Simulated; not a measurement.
Input and command of a plane-wave DFT calculation:

```yaml
crystal:
  lattice:
    - [6.110632029, 0.1579016751, 0.1943380429]
    - [0.0948873222, 3.5615781187, -0.0103422549]
    - [0.2285611229, -0.0202412961, 6.756467094]
  atoms:
    - { symbol: Ca, position: [0.2499122116, 0.2512311348, 0.88850537] }
    - { symbol: Ca, position: [0.7514100327, 0.7531196228, 0.1114546925] }
    - { symbol: Ca, position: [0.7478119491, 0.2498289706, 0.6104538715] }
    - { symbol: Ca, position: [0.2493001316, 0.7537399404, 0.3892473621] }
    - { symbol: F, position: [0.4767986498, 0.251360301, 0.1646873892] }
    - { symbol: F, position: [0.5228067067, 0.7510785427, 0.8363397387] }
    - { symbol: F, position: [0.9788712728, 0.2468550317, 0.3351958432] }
    - { symbol: F, position: [0.021101805, 0.7494004482, 0.6661051791] }
    - { symbol: F, position: [0.6415829478, 0.7478888593, 0.4242866307] }
    - { symbol: F, position: [0.35859613, 0.2496651171, 0.5735043619] }
    - { symbol: F, position: [0.140003082, 0.7493186999, 0.0721609132] }
    - { symbol: F, position: [0.8618050808, 0.2465133314, 0.9280586478] }
basis:
  ecutwfc: 500
kpoints:
  mp_grid: { grid: [4, 6, 4] }
hamiltonian:
  xc: r2scan
scf:
  occupations: { method: gaussian, width: 0.05 }
output:
  forces: true
  stress: true
  eigenvalues: true
```

```bash
dft run input.yaml --threads 2 --pin off --max-ram 5120MiB --backend cpu --events-out ev --progress --plain --runs-dir out
```

Processor: Intel(R) Xeon(R) 6975P-C (Granite Rapids), 2 threads, on a host shared with other jobs.

Question: How long does it run, and how much memory does it take?

Answer: About 23 s on 2 threads of Intel(R) Xeon(R) 6975P-C (Granite Rapids) (shared host), peak memory 0.86 GiB. 
